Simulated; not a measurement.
Li3Sb:
Space group P6₃/mmc (No. 194); a = 4.679 Å, b = 4.679 Å, c = 8.330 Å, α = 90.00°, β = 90.00°, γ = 120.00°

```csv
atom,site,symmetry,x,y,z
Li,4f,3m.,0.6667,0.3333,0.0877
Li,2b,-6m2,0.0000,0.0000,0.2500
Sb,2c,-6m2,0.3333,0.6667,0.2500
```

Relaxed at zero pressure with r²SCAN (plane waves, PAW).

Q: The volume is raised by 3 % and shape and atoms relax at that volume. What pressure results, and how do the axes share the change?

A: -0.8 GPa; a 0.9 %, b 0.9 %, c 1.1 %; the energy rises by 2 meV/atom.

Q: Give the new structure.

A: 
Space group P6₃/mmc (No. 194); a = b = 4.722 Å, c = 8.423 Å, α = β = 90.00°, γ = 120.00°

```
atom  site  symmetry       x       y       z
----  ----  --------  ------  ------  ------
Li      4f       3m.  0.6667  0.3333  0.0874
Li      2b      -6m2  0.0000  0.0000  0.2500
Sb      2c      -6m2  0.3333  0.6667  0.2500
```

The phase is kept; no other phase was compared at this pressure.

Space group P6_3/mmc. The first step of the workflow began from a Materials Project structure, measured or hypothetical; the Crystallography Open Database files this formula in space group No. 194, but the cells were not matched. Whether it is the stable phase at ambient conditions was not checked. Symmetry was held in the r²SCAN relaxation; its stability against distortions is not shown here. Scalar-relativistic: spin–orbit coupling is off unless named, which matters more the heavier the elements.

Potentials: the later of the program's two PAW sets.
